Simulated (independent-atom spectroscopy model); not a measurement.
**Core-loss edges of TlPPt₅**

Material: TlPPt₅, density 17.782 g/cm³ (from a DFT-relaxed cell). Simulated for a thin specimen: atoms × partial cross section (first Born approximation, Dirac-Hartree-Slater continuum), single scattering, no white lines or giant resonances. The tabulated P 2p energy lies about 5 eV above that of elemental phosphorus, near the values of phosphates. Listed are K, p, d and f edges from 35 to 3200 eV; where a pair is split by more than 0.35 of the window only the lower edge is given, and overlap of windows is ignored.

Conditions: 200 keV beam, collection semi-angle 50 mrad, window 200 eV.

| edge (eV) | assignment | relative intensity | cross section (b) |
| --- | --- | --- | --- |
| 52 | Pt O2,3 | 100.0 | 126000 |
| 71 | Pt N6,7 | 83.6 | 105000 |
| 74 | Tl O2,3 | 12.3 | 77000 |
| 118 | Tl N6,7 | 10.6 | 66500 |
| 135 | P L2,3 | 14.9 | 93800 |
| 315 | Pt N4,5 | 6.8 | 8550 |
| 385 | Tl N4,5 | 1.1 | 6910 |
| 519 | Pt N3 | 1.7 | 2090 |
| 610 | Tl N3 | 0.26 | 1630 |
| 2122 | Pt M5 | 0.54 | 674 |
| 2146 | P K | 0.030 | 188 |
| 2389 | Tl M5 | 0.085 | 531 |
| 2645 | Pt M3 | 0.12 | 155 |
